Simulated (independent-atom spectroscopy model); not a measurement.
Microprobe k-ratios of SrEuTiNbO₆

Material: SrEuTiNbO₆, density 6.095 g/cm³ (from a DFT-relaxed cell). k-ratios are calculated against notional pure-element standards by Monte Carlo with 8000 tracks; absorption is included, secondary fluorescence is not, and H to Be give no line. Absorption of lines under 1 keV comes from tables that are poor there, so their k-ratios are uncertain by tens of per cent; lines near an edge of the matrix are ill-defined too.

Beam 20 keV at normal incidence, take-off angle 52.5°.

```tsv
line	mass share (%)	k-ratio	k / mass fraction	escaping fraction	mean depth (nm)
Sr Lα	18.4	0.125	0.68	0.53	470
Eu Lα	31.9	0.277	0.87	0.93	390
Ti Kα	10.1	0.0955	0.95	0.88	420
Nb Lα	19.5	0.137	0.70	0.58	460
O Kα	20.1	0.0541	0.27	0.13	510
```

Run: 1.0 s of CPU time on 1 thread of Intel(R) Xeon(R) Processor @ 2.60GHz (shared host), peak memory 0.87 GiB. The time includes the standards where they had not yet been cached.
